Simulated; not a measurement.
Ga2OS2 as a free-standing sheet: computed properties

Ga₂OS₂:
```
CELL_PARAMETERS angstrom
      3.36384     0.00000     0.00000
     -1.68192     2.91317     0.00000
      0.00000     0.00000    37.00000
ATOMIC_POSITIONS crystal
  O  0.33333 0.66667 0.42528
  Ga 0.66667 0.33333 0.43913
  S  0.66667 0.33333 0.49910
  Ga 0.00000 0.00000 0.54100
  S  0.33333 0.66667 0.57472
```
The layer is periodic in x and y and isolated along z.

Method: r²SCAN+D4 (plane waves, PAW). Lattice and atoms are relaxed at this level; other levels are named.

Structure:

```
Property                                     Value
-------------------------------------  -----------
In-plane lattice                       a = 3.364 Å
Distance between the outermost nuclei       5.53 Å
```

Electronic structure:

```
Quantity                                                                                     Result
-----------------------------------------  --------------------------------------------------------
Electronic character                                                                       metallic
Work function                              6.57 from the upper, 4.26 eV from the lower vacuum level
Step of the vacuum level across the layer                                                   2.31 eV
Gap with spin–orbit coupling                                                                   none
```

Charges:

```
Property                                               Result
-------------  ----------------------------------------------
Bader charges  O -1.27, Ga +1.40 to +1.66, S -0.97 to -0.82 e
```

Space group P3m1 (polar In2Se3 (zinc-blende-like, planes O-Ga-S-Ga-S)-type). The layer was typed in or built on a layer type; whether it exists free-standing was not checked. Symmetry was held in the r²SCAN+D4 relaxation; whether a distortion lowers the energy is not shown. Spin–orbit coupling is left out wherever it is not named.

Potentials: the later of the program's two PAW sets.
